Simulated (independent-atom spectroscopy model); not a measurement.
NaLiTi₃O₇: photoelectron survey

Material: NaLiTi₃O₇, density 3.486 g/cm³ (from a DFT-relaxed cell). Simulated without chemical shifts from Dirac-Slater cross sections, dipole angular factors and TPP-2M paths; analyser transmission is flat. The TPP-2M gap parameter is set to 0, which shortens the paths if the solid is an insulator. Listed are full shells bound by more than 14 eV, with kinetic energy above 150 eV and area above 1 % of the strongest (a doublet is listed only if both partners pass the cuts on binding and kinetic energy, and then whole if its stronger partner passes 1 %); Auger lines and the 2s levels of N, O and F are left out, and shallow levels are bands in real solids.

Conditions: photon energy 1486.7 eV, 60° between source and analyser.

| binding energy (eV) | assignment | relative intensity |
| --- | --- | --- |
| 30.5 | Na 2p | 1.2 |
| 32.6 | Ti 3p | 15.8 |
| 58.7 | Ti 3s | 9.5 |
| 63.5 | Na 2s | 2.8 |
| 453.8 | Ti 2p3/2 | 76.9 |
| 460.2 | Ti 2p1/2 | 39.5 |
| 532.0 | O 1s | 100.0 |
| 560.9 | Ti 2s | 47.1 |
| 1070.8 | Na 1s | 23.4 |

Question: How do the shares of the listed intensity compare with the atomic fractions?

Answer: Ti: 59.7 % of the intensity, 25.0 % of the atoms; O: 31.6 % of the intensity, 58.3 % of the atoms; Na: 8.7 % of the intensity, 8.3 % of the atoms. Subshell cross sections and mean free paths differ from peak to peak. No peak is listed for Li (not excited, outside the range or under the cut).
